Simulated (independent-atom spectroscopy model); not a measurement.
# Angle-resolved photoemission from 2.2 nm Cr on Si

Model calculation of the angle-resolved photoelectron peak ratio of a uniform film on a substrate, with effective attenuation lengths from TPP-2M inelastic mean free paths (nominal band gaps) corrected for elastic scattering by the single-scattering albedo, Dirac-Hartree-Slater cross sections, magic-angle geometry in the dipole approximation. Angles are from the surface normal. Film Cr (6.42 g/cm³) on Si (2.33 g/cm³), photon energy 5414.7 eV, peaks Cr 2s (film) and Si 1s (substrate).

Attenuation lengths: 5.68 nm for the film peak in the film, 4.44 nm for the substrate peak in the film and 6.42 nm in the substrate.

The ratio is R = R∞·[1 − exp(−d/(L_f cos θ))]/exp(−d/(L_s cos θ)), with L_f and L_s the first two lengths and R∞ = 0.5484 the ratio of the bulk signals, which holds the third.

```
emission angle (°)  film/substrate ratio
                 0                 0.289
                10                 0.295
                20                 0.314
                30                 0.350
                40                 0.415
                45                 0.466
                50                 0.536
                55                 0.638
```
